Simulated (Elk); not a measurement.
**Bonding profile in RbBi**

```xyz
2
Lattice="4.6853 0.0000 0.0000 0.0000 4.6853 0.0000 0.0000 0.0000 3.8589" Properties=species:S:1:pos:R:3 pbc="T T T"
Rb    2.3426    2.3426    1.9294
Bi    0.0000    0.0000    0.0000
```

Atoms are numbered in the order listed.

Structure from Materials Project entry mp-1066029 (possibly hypothetical), not relaxed further.

Spin–orbit coupling is left out, though it moves levels of the heavy atoms by tenths of an eV or more.

Level of theory: DFT, PBE, all-electron APW+lo, Dirac cores, scalar-relativistic bands (Elk 11.2.3 with local patches).

Settings: a Γ-centred 6×6×8 k mesh, Fermi–Dirac smearing of 0.0544 eV, R·Kmax = 8 on the mean sphere radius, lmax = 10, no spin polarisation; local orbitals for empty d or f shells were added to the species files; no run of a second program bears this one out, and levels, gaps and moments can depend on Elk's basis and start.

The line runs from the nucleus of Bi2 to its nearest neighbour, Rb1 or a periodic image of it, 3.834 Å away.

Sphere radii: Rb 2.60, Bi 2.80 bohr.

The ELF can kink where the line crosses a sphere's surface.

Problem. What are the place and value of the density minimum between the two nuclei?

Solution. 0.054 e/Å³, about 2.08 Å from Bi2, where the ELF is 0.05.

The profile (rows next to the minimum left out):

| x (Å) | density (e/Å³) | ELF |
| --- | --- | --- |
| 0.130 | 751 | 0.30 |
| 0.390 | 28.6 | 0.40 |
| 0.650 | 5.24 | 0.57 |
| 0.910 | 1.12 | 0.36 |
| 1.170 | 0.384 | 0.41 |
| 1.430 | 0.174 | 0.49 |
| 2.729 | 0.384 | 0.72 |
| 2.989 | 1.18 | 0.83 |
| 3.249 | 3.07 | 0.32 |
| 3.509 | 35.3 | 0.68 |

Run time: the Elk run behind this (2 atoms in its input) took 40 s on one thread of Arm Neoverse V2. Launch command: `OMP_NUM_THREADS=1 elk`. The host was shared with other jobs, which can slow a run.
